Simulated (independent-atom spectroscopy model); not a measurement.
Calculated: specular X-ray reflectivity by Parratt recursion with Névot-Croce roughness and Henke factors; no beam divergence or background; θ is the grazing angle of incidence, not 2θ. Photon energy 8047.8 eV (λ = 1.5406 Å).

Q: A film of Sc lies on Al₂O₃ (density 3.95 g/cm³, roughness 0.73 nm). What thickness, density and surface roughness give this curve?

(θ (°), log₁₀ R): (0.100, -0.03), (0.150, -0.05), (0.200, -0.08), (0.250, -0.15), (0.300, -1.95), (0.350, -1.80), (0.400, -1.72), (0.450, -1.87), (0.500, -2.15), (0.550, -2.57), (0.600, -3.18), (0.650, -3.81), (0.700, -3.52), (0.750, -3.29), (0.800, -3.25), (0.850, -3.35), (0.900, -3.56), (0.950, -3.92), (1.000, -4.45), (1.050, -4.88), (1.100, -4.62), (1.150, -4.40), (1.200, -4.34), (1.250, -4.41), (1.300, -4.61), (1.350, -4.93), (1.400, -5.40), (1.450, -5.84), (1.500, -5.66), (1.550, -5.43), (1.600, -5.36), (1.650, -5.42), (1.700, -5.59), (1.750, -5.89), (1.800, -6.32), (1.850, -6.78), (1.900, -6.71), (1.950, -6.49), (2.000, -6.41), (2.050, -6.46), (2.100, -6.62), (2.150, -6.89), (2.200, -7.29), (2.250, -7.75), (2.300, -7.82), (2.350, -7.63), (2.400, -7.54), (2.450, -7.58), (2.500, -7.72), (2.550, -7.97)

A: The curve was made with thickness 10.7 nm, density 2.71 g/cm³ and roughness 0.7 nm. In a fit the fringe spacing fixes the thickness, the fringe contrast the density (the film is lighter than the substrate, whose critical angle can dominate), and the decay at high angle the roughness. Three successive clear minima on this grid, from 1.45° to 2.3°, give λ/(2Δsin θ) ≈ 10 nm without a refraction correction.
